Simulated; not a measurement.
CrRh₃ (P4/mmm), the program, DFT, PBE, all-electron LAPW, scalar-relativistic.

Command: `dft run input.yaml --threads 2 --pin off --max-ram 6144MiB --backend cpu --events-out ev --progress --plain --runs-dir out`

```yaml
crystal:
  lattice:
    - [3.8687170202, 0.0, 0.0]
    - [0.0, 3.8687170202, 0.0]
    - [0.0, 0.0, 3.6389309408]
  atoms:
    - { symbol: Cr, position: [0.0, 0.0, 0.0], spin: 1.9 }
    - { symbol: Rh, position: [0.0, 0.5, 0.5], spin: -0.2 }
    - { symbol: Rh, position: [0.5, 0.5, 0.0], spin: -0.3 }
    - { symbol: Rh, position: [0.5, 0.0, 0.5], spin: -0.2 }
magnetization:
  spin_polarized: true
kpoints:
  mp_grid: { grid: [7, 7, 7] }
scf:
  occupations: { method: fermi_dirac, width: 0.1 }
  lower_state_search: "off"
hamiltonian:
  xc: pbe
  pseudopotentials: { kind: all_electron, lapw: { basis_error: 0.001 } }
output:
  forces: true
  stress: true
  eigenvalues: true
  eigenstates:
    nscf_kmesh: { grid: [7, 7, 7] }
    top_band: c48
    magnetocrystalline_anisotropy: {}
```

Question: How does this run end?

Answer: The program refused the input. The one-run force-theorem output is served on PAW, not on LAPW.
```
Error: hamiltonian.pseudopotentials.kind: all_electron, on LAPW, beside a feature not built for it (output.eigenstates.paw_projections: true / output.eigenstates.exchange_field: true / output.eigenstates.exchange_couplings / output.eigenstates.magnetocrystalline_anisotropy; output.eigenstates.magnetocrystalline_anisotropy) — this kind: all_electron run is on LAPW (the input types lapw, or this build lists no dataset of some species for it), which doesn't serve the settings named, or a reason given rules them out; change or remove each, or, where each species has a listed dataset, leave lapw and dirac_shells out and run without spin–orbit coupling, or set another kind (and leave the keys of all_electron out)
```

Run time: the run behind this (4 atoms in its input) lasted 0.13 s of wall time on 2 threads of Arm Neoverse V2, with a peak memory of 0.057 GiB. The host was shared with other jobs. The program was a development build.
